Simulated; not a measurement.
Ga2O3:
```xyz
5
Lattice="2.9934 0.0000 0.0000 -1.4967 2.5923 0.0000 0.0000 0.0000 6.9697" Properties=species:S:1:pos:R:3 pbc="T T T"
Ga     0.0000     1.7282     1.3950
Ga     1.4967     0.8641     5.5747
O      0.0000     0.0000     0.0000
O      0.0000     1.7282     4.8440
O      1.4967     0.8641     2.1256
```

Relaxed with PBEsol. DFT-PBEsol with PAW potentials gives a gap of 2.47 eV.

Q: What gap does HSE06 give on the same cell (PAW)?

A: 4.20 eV, 1.73 eV more. The hybrid was solved on a coarser mesh and at special points; the gap given is the minimum over both.

```json
[
 {"k": "Γ", "v1 PBEsol": "0.00", "c1 PBEsol": "2.47", "v1 HSE06": "0.00", "c1 HSE06": "4.20"},
 {"k": "A", "v1 PBEsol": "-0.85", "c1 PBEsol": "3.41", "v1 HSE06": "[?]", "c1 HSE06": "[?]"},
 {"k": "K", "v1 PBEsol": "-0.74", "c1 PBEsol": "6.78", "v1 HSE06": "[?]", "c1 HSE06": "[?]"},
 {"k": "H", "v1 PBEsol": "-0.87", "c1 PBEsol": "6.83", "v1 HSE06": "[?]", "c1 HSE06": "[?]"},
 {"k": "M", "v1 PBEsol": "-0.57", "c1 PBEsol": "4.37", "v1 HSE06": "-0.64", "c1 HSE06": "6.28"},
 {"k": "L", "v1 PBEsol": "-0.23", "c1 PBEsol": "4.58", "v1 HSE06": "[?]", "c1 HSE06": "[?]"}
]
```

Q: Top valence (v1) and lowest conduction level (c1) in eV from each method's valence maximum (which need not be a listed point): supply the withheld HSE06 values.

A: 
- H, v1 HSE06: -0.89
- H, c1 HSE06: 8.94
- A, v1 HSE06: -0.87
- A, c1 HSE06: 5.09
- L, v1 HSE06: -0.28
- L, c1 HSE06: 6.49
- K, v1 HSE06: -0.75
- K, c1 HSE06: 8.89

Cost on shared cores: the PBEsol run (SCF on a 11×11×4 mesh, then bands and DOS) about 27 core-seconds (a rough figure), the HSE06 run (SCF on 6×6×3, then a few points) about 110 core-seconds (a rough figure); the tasks are unlike.

Space group P-3m1 (La2O3 or Ni2Al3 type). A made-up cell: these elements were put on the sites of a structure type; neither database checked (COD, Materials Project) lists it. It is not the phase usual at ambient conditions (space group No. 12, 167). Symmetry was held in the PBEsol relaxation. At this level the phase is dynamically unstable (imaginary phonons). Spin–orbit coupling is left out wherever it is not named.

Potentials: the earlier of the program's two PAW sets. The files were generated under PBE; for other functionals the program regenerates the frozen cores, and for LDA and PBEsol the local potential too.
